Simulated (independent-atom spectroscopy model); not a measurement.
## Angle-resolved photoemission from 0.57 nm Cu on Si

Simulated: angle-resolved photoelectron peak ratio of a uniform film on a substrate, with effective attenuation lengths from TPP-2M inelastic mean free paths (nominal band gaps) corrected for elastic scattering by the single-scattering albedo, Dirac-Hartree-Slater cross sections, magic-angle geometry in the dipole approximation. Angles are from the surface normal. Film Cu (8.89 g/cm³) on Si (2.33 g/cm³), photon energy 1486.7 eV, peaks Cu 2p3/2 (film) and Si 2s (substrate).

Attenuation lengths: 0.744 nm for the film peak in the film, 1.56 nm for the substrate peak in the film and 2.75 nm in the substrate.

The ratio is R = R∞·[1 − exp(−d/(L_f cos θ))]/exp(−d/(L_s cos θ)), with L_f and L_s the first two lengths and R∞ = 7.939 the ratio of the bulk signals, which holds the third.

```csv
emission angle (°),film/substrate ratio
0,6.13
10,6.23
20,6.54
30,7.12
40,8.10
45,8.82
50,9.78
55,11.1
```
